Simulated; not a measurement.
A starting guess for TiTe2:

```
CELL_PARAMETERS angstrom
      6.37708     0.00000     0.00000
      0.00000     6.37708     0.00000
      0.00000     0.00000     4.10687
ATOMIC_POSITIONS crystal
  Ti 0.00000 0.00000 0.00000
  Ti 0.50000 0.50000 0.50000
  Te 0.30496 0.30496 0.00000
  Te 0.80496 0.19504 0.50000
  Te 0.19504 0.80496 0.50000
  Te 0.69504 0.69504 0.00000
```

### Question
What pressure and largest force component does PBEsol (plane waves, PAW) find here?

### Answer
-0.1 GPa and 0.24 eV/Å.

### Question
Cell and atoms are relaxed under the start's symmetry. What changes?

### Answer
The volume shrinks by 2.5 % and the energy changes by -59 meV/atom; space group P4_2/mnm. Structure at the end of this first relaxation, on a coarse k-mesh:
```
CELL_PARAMETERS angstrom
      6.67194     0.00000     0.00000
      0.00000     6.67194     0.00000
      0.00000     0.00000     3.65798
ATOMIC_POSITIONS crystal
  Ti 0.00000 0.00000 0.00000
  Ti 0.50000 0.50000 0.50000
  Te 0.29353 0.29353 0.00000
  Te 0.79353 0.20647 0.50000
  Te 0.20647 0.79353 0.50000
  Te 0.70647 0.70647 0.00000
```

A made-up cell: these elements were put on the sites of a structure type; neither database checked (COD, Materials Project) lists it. COD files the formula under space group No. 164. Whether it is the stable phase at ambient conditions was not checked. The PBEsol relaxation kept the symmetry of its start; its stability against distortions is not shown here. No spin polarisation was allowed. Spin–orbit coupling is left out wherever it is not named.

Potentials: the later of the program's two PAW sets.
